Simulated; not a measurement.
In the unnamed program at the LDA level (PAW), CdI2 in the hexagonal phase (P6_3mc; Cd on 2b, I on 2a, I on 2b) relaxes to a = 4.163 Å, c = 13.314 Å. Cd has 6 nearest neighbours from 2.94 Å (octahedral); I on 2a has 3 nearest neighbours from 2.94 Å (trigonal pyramidal); I on 2b has 3 nearest neighbours from 2.94 Å (trigonal pyramidal). Its formation energy from the elements is -0.54 eV/atom, with no fitted shifts.

The Kohn–Sham gap is 2.00 eV (indirect). The valence maximum lies on the Γ–M line, 25 % of the way from Γ and the conduction minimum at M (3 equivalent valleys). Electrons at the band edge weigh 0.26, 0.39, 0.61 mₑ (principal values). The hole mass is 0.25, 1.8, 4.1 mₑ (principal values).

The bulk modulus is 18.1 GPa. Bader charges are Cd +0.69, I -0.35 e.

The workflow started from a Materials Project entry (that database holds measured and hypothetical structures alike); the Crystallography Open Database files this formula in space group No. 186, but the cells were not matched. Whether it is the stable phase at ambient conditions was not checked. The cell was relaxed with LDA under the symmetry of its start; its stability against distortions is not shown here. A crystal of weakly bound layers computed without a dispersion correction: the cell and the soft elastic constants depend strongly on that. The references are the lowest solids computed at this level, not always the standard phases. Scalar-relativistic: spin–orbit coupling is off unless named, which matters more the heavier the elements.

Potentials: the later of the program's two PAW sets.
